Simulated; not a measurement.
# NaAc

Level of theory: DFT, LDA, scalar-relativistic, no spin polarisation; plane waves to 600 eV with PAW datasets, 10×10×6 k-mesh, Gaussian smearing of 0.05 eV; PAW files: the program's generated set soft_2.

Space group P-6m2 (No. 187). a = 3.783 Å, b = 3.783 Å, c = 6.492 Å, α = 90.00°, β = 90.00°, γ = 120.00°
```json
{"atom": "Ac", "site": "1d", "symmetry": "-6m2", "x": "0.3333", "y": "0.6667", "z": "0.5000"}
{"atom": "Na", "site": "1a", "symmetry": "-6m2", "x": "0.0000", "y": "0.0000", "z": "0.0000"}
```

The chain of runs began from a structure of the Materials Project database, expanded in volume; all values here are this work's own. Such entries can be computed or ordered models and not known phases.

The pressure at this geometry is -0.8 GPa.

Question: Which orbitals carry the states at the Fermi level, and how many states are there?

Answer: Within 0.1 eV of it: Ac 6d 80 % (shares among the projected shells; no valence p shell of Ac is among them). The density of states at the Fermi level is about 1.5 states/eV per cell, averaged over 0.3 eV.

Density of states (tetrahedra, averaged over 0.4 eV; states/eV per cell of 2 atoms; energy in eV from the Fermi level; projections on Löwdin-orthogonalised atomic orbitals, summed over sites):

| E | total | Ac 6d | Ac 5f | Na 3s | Ac 7s | Ac 6p |
| --- | --- | --- | --- | --- | --- | --- |
| -3.65 | 0.08 | 0.00 | 0.00 | 0.02 | 0.05 | 0.00 |
| -3.25 | 0.24 | 0.01 | 0.00 | 0.06 | 0.15 | 0.00 |
| -2.85 | 0.32 | 0.02 | 0.00 | 0.09 | 0.20 | 0.01 |
| -2.45 | 0.39 | 0.04 | 0.00 | 0.11 | 0.22 | 0.01 |
| -2.05 | 0.52 | 0.10 | 0.01 | 0.14 | 0.24 | 0.01 |
| -1.65 | 1.43 | 0.69 | 0.02 | 0.33 | 0.33 | 0.03 |
| -1.25 | 1.79 | 1.05 | 0.04 | 0.39 | 0.24 | 0.04 |
| -0.85 | 2.34 | 1.71 | 0.08 | 0.28 | 0.19 | 0.03 |
| -0.45 | 1.98 | 1.57 | 0.10 | 0.11 | 0.14 | 0.03 |
| -0.05 | 1.53 | 1.21 | 0.10 | 0.07 | 0.09 | 0.02 |
| 0.35 | 2.86 | 2.07 | 0.25 | 0.10 | 0.29 | 0.05 |
| 0.75 | 2.43 | 1.63 | 0.33 | 0.09 | 0.17 | 0.04 |
| 1.15 | 2.12 | 1.38 | 0.35 | 0.12 | 0.10 | 0.04 |
| 1.55 | 2.21 | 1.24 | 0.38 | 0.20 | 0.12 | 0.05 |
| 1.95 | 2.06 | 1.17 | 0.41 | 0.15 | 0.07 | 0.03 |
| 2.35 | 1.97 | 1.04 | 0.50 | 0.16 | 0.04 | 0.02 |
| 2.75 | 2.52 | 0.98 | 0.98 | 0.19 | 0.08 | 0.01 |
| 3.15 | 2.93 | 0.92 | 1.40 | 0.19 | 0.11 | 0.02 |
| 3.55 | 4.38 | 1.08 | 2.55 | 0.16 | 0.10 | 0.03 |
| 3.95 | 5.57 | 0.79 | 4.09 | 0.09 | 0.09 | 0.04 |

These numbers lack spin–orbit coupling.

Cost: the LDA single point behind this (2 atoms in its input) took 42 s of wall time on 4 threads (processor not recorded). Launch command: `dft run input.yaml --threads 4 --pin off --max-ram 4096MiB --backend cpu --events-out ev --progress --plain --runs-dir out`. The program was a development build.
